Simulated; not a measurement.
# Computed properties of SnO

SnO:
Space group P3₂21 (No. 154); a = 5.3980 Å, b = 5.3980 Å, c = 5.9511 Å, α = 90.00°, β = 90.00°, γ = 120.00°

```json
[
 {"atom": "Sn", "site": "3a", "symmetry": ".2.", "x": "0.6390", "y": "0.6390", "z": "0.0000"},
 {"atom": "O", "site": "3b", "symmetry": ".2.", "x": "0.2600", "y": "0.2600", "z": "0.5000"}
]
```

Space group P3_221 (No. 154); conventional cell a = 5.398 Å, b = 5.398 Å, c = 5.951 Å, α = 90.00°, β = 90.00°, γ = 120.00°.

Method: plane-wave PAW PBE. Geometry: relaxed at this level of theory. Other levels are named where they apply.

### Cell and energy

```yaml
volume_per_atom: 25.03 Å³
density: 4.47 g/cm³
Formation energy from the elements (no fitted shifts): -0.90 eV/atom
```

### Electronic structure

```yaml
band_gap: 0.73 eV (indirect)
valence_band_maximum: at A
conduction_band_minimum: at H (2 equivalent valleys)
smallest_direct_gap_on_the_standard_path: 1.22 eV
electron_effective_mass: 0.79, 0.84, 0.84 mₑ (principal values)
hole_effective_mass: 0.21 mₑ (isotropic)
```

### Mechanics

```yaml
Bulk modulus (Birch–Murnaghan fit): 6.5 GPa
Pressure derivative B′: 8.7
```

The cell is a constructed one: a structure type filled with these elements; neither database checked (COD, Materials Project) lists it. It is not the phase usual at ambient conditions (space group No. 129). Symmetry was held in the PBE relaxation; its stability against distortions is not shown here. A crystal of weakly bound chains computed without a dispersion correction: the cell and the soft elastic constants depend strongly on that. The references are the lowest solids computed at this level, not always the standard phases (solids in place of the gases). Spin–orbit coupling is left out wherever it is not named.

Potentials: the later of the program's two PAW sets.
